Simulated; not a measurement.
Calculated with an electronic-structure code: LiHS, vacancy hop by nudged elastic band

Input:

```yaml
crystal:
  lattice:
    - [-6.234663, 0.0, 0.0]
    - [0.0, -5.68939, 5.58446]
    - [0.0, 5.68939, 5.58446]
  atoms:
    - { symbol: Li, position: [0.00308093, 0.2526948, 0.25575472] }
    - { symbol: S, position: [0.25099274, 0.23659355, 0.50208688] }
    - { symbol: S, position: [0.74782123, 0.50202146, 0.23597357] }
    - { symbol: H, position: [0.7451179, 0.48556603, 0.06887731] }
    - { symbol: H, position: [0.25324446, 0.06119285, 0.48974089] }
    - { symbol: Li, position: [0.49735206, 0.25252655, 0.75083464] }
    - { symbol: Li, position: [0.00115875, 0.25319644, 0.74660007] }
    - { symbol: S, position: [0.25119229, 0.2359737, 1.00288269] }
    - { symbol: S, position: [0.74989196, 0.50137672, 0.73608115] }
    - { symbol: H, position: [0.75029764, 0.49025905, 0.56442683] }
    - { symbol: H, position: [0.25397186, 0.06923793, 0.99278784] }
    - { symbol: Li, position: [0.49868123, 0.75171267, 0.24366454] }
    - { symbol: Li, position: [0.00266153, 0.74786342, 0.24866098] }
    - { symbol: S, position: [0.25167971, 0.73851882, 0.49515129] }
    - { symbol: S, position: [0.74820877, 1.00076678, 0.23454112] }
    - { symbol: H, position: [0.75512615, 0.98813841, 0.06661555] }
    - { symbol: H, position: [0.24925376, 0.56917273, 0.49471428] }
    - { symbol: Li, position: [0.5038704, 0.74626305, 0.74681708] }
    - { symbol: Li, position: [0.005171, 0.75258859, 0.752956] }
    - { symbol: S, position: [0.25250838, 0.73808341, 1.0031422] }
    - { symbol: S, position: [0.74390273, 0.99870659, 0.73722811] }
    - { symbol: H, position: [0.74633738, 0.98944966, 0.56377293] }
    - { symbol: H, position: [0.25374247, 0.56459775, 0.99314713] }
kpoints:
  mp_grid: { grid: [2, 2, 2] }
magnetization:
  spin_polarized: false
scf:
  occupations: { method: fermi_dirac, width: 0.05 }
hamiltonian:
  pseudopotentials: { kind: paw }
  xc: pbe
basis:
  ecutwfc: 420
neb:
  images: 3
  relax_end_points: true
  climbing: true
  f_tol: 0.1
  max_iterations: 40
  order_check: false
  final_atoms:
    - { symbol: Li, position: [0.49785849, 0.2518165, 0.24973321] }
    - { symbol: S, position: [0.25099274, 0.23659355, 0.50208688] }
    - { symbol: S, position: [0.74782123, 0.50202146, 0.23597357] }
    - { symbol: H, position: [0.7451179, 0.48556603, 0.06887731] }
    - { symbol: H, position: [0.25324446, 0.06119285, 0.48974089] }
    - { symbol: Li, position: [0.49735206, 0.25252655, 0.75083464] }
    - { symbol: Li, position: [0.00115875, 0.25319644, 0.74660007] }
    - { symbol: S, position: [0.25119229, 0.2359737, 1.00288269] }
    - { symbol: S, position: [0.74989196, 0.50137672, 0.73608115] }
    - { symbol: H, position: [0.75029764, 0.49025905, 0.56442683] }
    - { symbol: H, position: [0.25397186, 0.06923793, 0.99278784] }
    - { symbol: Li, position: [0.49868123, 0.75171267, 0.24366454] }
    - { symbol: Li, position: [0.00266153, 0.74786342, 0.24866098] }
    - { symbol: S, position: [0.25167971, 0.73851882, 0.49515129] }
    - { symbol: S, position: [0.74820877, 1.00076678, 0.23454112] }
    - { symbol: H, position: [0.75512615, 0.98813841, 0.06661555] }
    - { symbol: H, position: [0.24925376, 0.56917273, 0.49471428] }
    - { symbol: Li, position: [0.5038704, 0.74626305, 0.74681708] }
    - { symbol: Li, position: [0.005171, 0.75258859, 0.752956] }
    - { symbol: S, position: [0.25250838, 0.73808341, 1.0031422] }
    - { symbol: S, position: [0.74390273, 0.99870659, 0.73722811] }
    - { symbol: H, position: [0.74633738, 0.98944966, 0.56377293] }
    - { symbol: H, position: [0.25374247, 0.56459775, 0.99314713] }
```

Launch command:

```bash
dft run input.yaml --threads 4 --pin off --max-ram 8192MiB --backend cpu --events-out ev --progress --plain --runs-dir out
```

Origin of the cell: a database entry, scaled a little.

The cell is 1×2×2 cells of LiHS with one Li taken out; atom 1 (Li) hops into the empty site, 3.08 Å away before the end points are relaxed. All atoms were shaken by about 0.02 Å first.

Output (shortened):

```
Warning: neb: disabling space-group detection — the band's intermediate images generally break the endpoint symmetry, so no spatial operation reduces the k-mesh or symmetrises the density, ex […]
Pseudopotentials: kind: paw
Pseudopotential: Li, paw, valence charge 3, recommended cutoff 420 eV (normal), Li.paw
Pseudopotential: S, paw, valence charge 6, recommended cutoff 420 eV (normal), S.paw
Pseudopotential: H, paw, valence charge 1, recommended cutoff 420 eV (normal), H.paw
Functional definition: PBE
  exchange = pbe_x(kappa = kappa, mu = beta*pi^2/3)
  correlation = pbe_c(beta = beta)
parallel-image band execution: 3 concurrent image workers
NEB image 0
Crystal: 23 atoms, lattice volume = 396.178 Å³
Basis set: ecut = 420 eV, 7745 PW (Γ), exchange–correlation on 90×108×108 points (8 copies of the dense FFT grid, shifted against one another)
[… 9 lines left out …]
Initial density: superposition of atomic densities (neutral atoms: chi_scale 0, normalization atom), corrected by the library's trained network
Functional: x = pbe(κ = 0.804, μ = 0.219515), c = pbe(β = 0.066725)
SCF iter   1: F=—  HF=-8791.093801 eV  Δρ=4.33e-3  dr2=2.39e-1  defer=44
SCF iter   2: F=—  HF=-8791.027275 eV  Δρ=1.72e-3  dr2=1.87e-2  defer=134
SCF iter   3: F=—  HF=-8791.025978 eV  Δρ=1.15e-3  dr2=6.81e-3  defer=134
[… 6 lines left out …]
SCF iter  10: F=—  HF=-8791.024747 eV  Δρ=7.09e-6  dr2=4.14e-7  defer=134
SCF iter  11: F=—  HF=-8791.024747 eV  Δρ=3.65e-6  dr2=1.11e-7  defer=134
SCF iter  12: F=-8791.024747 eV  HF=-8791.024747 eV  Δρ=1.68e-6  dr2=2.43e-8
NEB iter   1: max|band force component| = 2.426e0 eV/Å  barrier→ = 0.9254 eV  barrier← = 0.9254 eV  Δτ_max = 0.1788 Å  (68 SCF iters)
NEB iter   2: max|band force component| = 9.717e-1 eV/Å  barrier→ = 0.5881 eV  barrier← = 0.5881 eV  Δτ_max = 0.1567 Å  (36 SCF iters)
NEB iter   3: max|band force component| = 1.659e-1 eV/Å  barrier→ = 0.5096 eV  barrier← = 0.5097 eV  CI = image 2  Δτ_max = 0.0912 Å  (36 SCF iters)
NEB iter   4: max|band force component| = 1.517e-1 eV/Å  barrier→ = 0.4884 eV  barrier← = 0.4884 eV  CI = image 2  Δτ_max = 0.0633 Å  (29 SCF iters)
NEB iter   5: max|band force component| = 9.661e-2 eV/Å  barrier→ = 0.4785 eV  barrier← = 0.4785 eV  CI = image 2  Δτ_max = 0.1931 Å  (31 SCF iters)
NEB iter   6: max|band force component| = 1.188e-1 eV/Å  barrier→ = 0.4569 eV  barrier← = 0.4570 eV  CI = image 2  Δτ_max = 0.1987 Å  (11 SCF iters)
NEB iter   7: max|band force component| = 9.039e-2 eV/Å  barrier→ = 0.4362 eV  barrier← = 0.4362 eV  CI = image 2  Δτ_max = 0.1962 Å  (35 SCF iters)
NEB iter   8: max|band force component| = 3.244e-1 eV/Å  barrier→ = 0.4185 eV  barrier← = 0.4186 eV  CI = image 2  Δτ_max = 0.1001 Å  (11 SCF iters)
NEB iter   9: max|band force component| = 1.712e-1 eV/Å  barrier→ = 0.4131 eV  barrier← = 0.4131 eV  CI = image 2  Δτ_max = 0.1306 Å  (32 SCF iters)
NEB iter  10: max|band force component| = 6.735e-2 eV/Å  barrier→ = 0.4116 eV  barrier← = 0.4117 eV  CI = image 2  Δτ_max = 0.0000 Å  (32 SCF iters)
--- NEB band (5 images, 10 band iterations, 321 SCF iterations, 120 more in tests of the images' electronic states and relaxations of end points) ---
  forward barrier  = 0.411640 eV
  backward barrier = 0.411659 eV
  lagrangian_above_aufbau_ev (what the smearing adds, to first order; not taken off the barriers): saddle image -0.039112 eV, end points -0.063463 and -0.063467 eV
  climbing image's point = of an order that was not read
  energies are F+E_penalty+E_count in eV, relative to image 0
  image     s (Å)  Δ vs image 0  max|band force component| (eV/Å)
      0    0.0000      0.000000                                 —
      1    1.0304      0.175693                          6.735e-2
  *   2    2.0609      0.411640                          4.253e-2
      3    3.0937      0.174839                          6.694e-2
      4    4.1265     -0.000020                                 —
```

The converged band:

| image | path over all atoms (Å) | ΔF (eV) | Li x | y | z (Å) |
| --- | --- | --- | --- | --- | --- |
| 0 | 0.00 | 0.000 | 0.00 | 0.00 | 2.89 |
| 1 | 1.03 | 0.176 | -0.62 | -0.38 | 3.29 |
| 2 | 2.06 | 0.412 | -1.56 | -0.58 | 3.49 |
| 3 | 3.09 | 0.175 | -2.50 | -0.38 | 3.29 |
| 4 | 4.13 | 0.000 | -3.12 | 0.00 | 2.88 |

Highest image (2), forces in eV/Å:

```xyz
23
Lattice="-6.235 0.000 0.000 0.000 -5.689 5.584 0.000 5.689 5.584" Properties=species:S:1:pos:R:3:forces:R:3 pbc="T T T" image=2
Li   -1.563   -0.583    3.485    0.000    0.015   -0.014
S    -1.563    1.620    4.286    0.000   -0.027    0.043
S    -4.681   -1.529    4.191    0.000    0.005    0.017
H    -4.680   -2.192    3.011    0.000   -0.016   -0.023
H    -1.560    2.188    3.061    0.000    0.014   -0.035
Li   -3.151    2.995    5.540    0.000    0.001   -0.001
Li    0.026    2.994    5.540    0.000    0.001   -0.001
S    -1.563    4.258    6.890    0.000   -0.038    0.022
S    -4.680    1.390    6.805    0.000    0.028    0.004
H    -4.679    0.573    5.722    0.000   -0.011   -0.010
H    -1.560    5.459    6.272    0.000    0.024   -0.008
Li   -3.064   -2.924    5.469    0.000    0.005   -0.004
Li   -0.062   -2.925    5.469    0.000    0.005   -0.003
S    -1.562   -1.356    6.751    0.000   -0.001    0.023
S    -4.679   -4.115    6.800    0.000    0.014    0.011
H    -4.679   -5.326    6.199    0.000   -0.021   -0.005
H    -1.560   -0.309    5.888    0.000    0.007   -0.019
Li   -3.138   -0.036    8.248   -0.011   -0.004   -0.001
Li    0.013   -0.036    8.248    0.011   -0.004   -0.001
S    -1.563    1.437    9.555    0.000   -0.011   -0.004
S    -4.680   -1.448    9.599    0.000   -0.004    0.020
H    -4.680   -2.517    8.761    0.000    0.000   -0.005
H    -1.560    2.365    8.567    0.000    0.016   -0.005
```

Barrier of this path: 0.41 eV forwards, 0.41 eV backwards, after 10 band iterations.

Caveats: no moments, though an odd count or open d shells may carry them; the k mesh is coarse if the cell is a metal; a small cell with a neutral vacancy and no spin, whose shape can make like sites unlike; the cell is held at a rescaled volume, and strain moves barriers; the hop was drawn among near neighbours and need not be the easiest path; few images and a loose tolerance, and neither the top nor the ends were tested for their order.

It ran for 3 min on 4 threads of Arm Neoverse V1, on a shared host, peak memory 1.4 GiB, from the program's own first density.
